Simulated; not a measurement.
The end point of a relaxation of InSb. Space group Fm-3m (No. 225), rock salt type. Computed with r2SCAN (plane waves to 500 eV, PAW, scalar-relativistic).

```xyz
2
Lattice="0.0000 3.0449 3.0449 3.0449 0.0000 3.0449 3.0449 3.0449 0.0000" Properties=species:S:1:pos:R:3 pbc="T T T"
In     3.0449     3.0449     3.0449
Sb     0.0000     0.0000     0.0000
```

For InSb, the volume per atom is 28.23 Å³, the band gap comes out as zero (metallic) and the density of states at the Fermi level comes out as about 0.69 states/eV/atom (0.05 eV Fermi–Dirac broadening, 13×13×13 k-mesh). The shortest distances is In–Sb 3.04 Å and the k-mesh is 13×13×13.

Band energies at high-symmetry points (eV from the Fermi level; labels of this space group; no spin-orbit coupling), from −5 eV up to 2.4 eV:

| point | energies |
|---|---|
| Γ | -0.11 -0.11 -0.11 0.10 |
| X | -4.70 -3.27 -2.30 -2.30 |
| U | -4.19 -1.65 -0.32 |
| K | -4.19 -1.65 -0.32 |
| L | 0.32 0.32 |
| W | -3.74 -3.74 2.14 |

No spin polarisation in the result.

The run could not lose the symmetry of its start.

All atoms sit on sites fixed by symmetry, so only the cell could relax.

The first start was generated by a random draw of sites in a space group. Materials Project lists a structure of InSb in the same space group, Fm-3m (No. 225); the sites were not compared with it, nor with measured phases. Known forms of InSb include space group No. 216.
